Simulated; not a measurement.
In PBE (plane waves, PAW), HfO$_{2}$ in the tetragonal phase (P4_2/nmc; Hf on 2a, O on 4d) relaxes to a = 3.604 Å, c = 5.265 Å. Against the elements it lies at -3.39 eV/atom, with no fitted shifts.

The Kohn–Sham gap is 4.67 eV (indirect). The valence maximum lies at Z and the conduction minimum at Γ. The electron mass is 0.88, 0.88, 1.0 mₑ (principal values).

An equation-of-state fit gives a bulk modulus of 165 GPa.

This is a known high-temperature phase of the composition, computed here at zero pressure and temperature. The cell was relaxed with PBE under the symmetry of its start; whether a distortion lowers the energy is not shown. The run is not spin-polarised. The references are the lowest solids computed at this level, not always the standard phases (solids in place of the gases). Scalar-relativistic: spin–orbit coupling is off unless named, which matters more the heavier the elements.

Potentials: the later of the program's two PAW sets.
